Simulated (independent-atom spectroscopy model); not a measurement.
# X-ray reflectivity of Fe / Nb / In / SiO₂

Simulated: specular X-ray reflectivity by Parratt recursion with Névot-Croce roughness and Henke factors; no beam divergence or background; θ is the grazing angle of incidence, not 2θ. Photon energy 8047.8 eV; layers from the top.

| layer | density (g/cm³) | thickness (nm) | roughness of its top (nm) |
| --- | --- | --- | --- |
| Fe | 7.13 | 47.4 | 0.93 |
| Nb | 8.03 | 46.3 | 0.97 |
| In | 6.98 | 27.4 | 0.48 |
| SiO₂ | 2.2 | substrate | 0.39 |

| θ (°) | log₁₀ R |
| --- | --- |
| 0.06 | -0.02 |
| 0.07 | -0.02 |
| 0.08 | -0.03 |
| 0.09 | -0.03 |
| 0.1 | -0.03 |
| 0.11 | -0.04 |
| 0.12 | -0.04 |
| 0.13 | -0.04 |
| 0.14 | -0.05 |
| 0.15 | -0.05 |
| 0.16 | -0.06 |
| 0.17 | -0.06 |
| 0.18 | -0.07 |
| 0.19 | -0.07 |
| 0.2 | -0.08 |
| 0.21 | -0.08 |
| 0.22 | -0.09 |
| 0.23 | -0.09 |
| 0.24 | -0.10 |
| 0.25 | -0.11 |
| 0.26 | -0.12 |
| 0.27 | -0.13 |
| 0.28 | -0.14 |
| 0.29 | -0.15 |
| 0.3 | -0.17 |
| 0.31 | -0.18 |
| 0.32 | -0.20 |
| 0.33 | -0.23 |
| 0.34 | -0.27 |
| 0.35 | -0.32 |
| 0.36 | -0.40 |
| 0.37 | -0.49 |
| 0.38 | -0.61 |
| 0.39 | -0.73 |
| 0.4 | -0.82 |
| 0.41 | -0.91 |
| 0.42 | -1.02 |
| 0.43 | -1.11 |
| 0.44 | -1.18 |
| 0.45 | -1.23 |

The reflectivity stays below one half from 0.35° on. Away from its ends the grid shows no minima deeper than 0.02 in log₁₀ R, and log₁₀ R is -1.2 at 0.45°. Above the critical angle this step would barely resolve the fastest fringes.
